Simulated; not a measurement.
ScGeO:
Space group P4/nmm, origin choice 1 (No. 129); a = b = 3.349 Å, c = 7.524 Å, α = β = γ = 90.00°

| atom | site | symmetry | x | y | z |
|---|---|---|---|---|---|
| Sc | 2c | 4mm | 0.5000 | 0.0000 | 0.3376 |
| Ge | 2a | -4m2 | 0.0000 | 0.0000 | 0.0000 |
| O | 2c | 4mm | 0.0000 | 0.5000 | 0.3919 |

Relaxed with r²SCAN.

**Question.** Tabulate the valence density and the electron localisation function along the shortest Ge–Ge contact (2.37 Å), DFT-r²SCAN with PAW potentials.

**Answer.** 

```csv
distance from Ge (Å),density (e/Å³),ELF
0.24,28.56,0.21
0.36,14.69,0.14
0.47,6.15,0.19
0.59,2.34,0.28
0.71,1.08,0.39
0.83,0.71,0.47
0.95,0.59,0.54
1.07,0.53,0.60
1.18,0.52,0.63
1.30,0.53,0.60
1.42,0.59,0.54
1.54,0.71,0.47
1.66,1.08,0.39
1.78,2.35,0.28
1.89,6.12,0.19
2.01,14.73,0.14
2.13,28.50,0.23
```

The density is the valence pseudo-density with augmentation charge, so density and ELF within about 1 Å of a nucleus are not all-electron values.

The start of the workflow was typed in or built on a structure type; neither database checked (COD, Materials Project) lists it. Whether it is the stable phase at ambient conditions was not checked. The r²SCAN relaxation kept the symmetry of its start; its stability against distortions is not shown here. No spin polarisation was allowed.

Potentials: the earlier of the program's two PAW sets. The files were generated under PBE; for other functionals the program regenerates the frozen cores, and for LDA and PBEsol the local potential too.
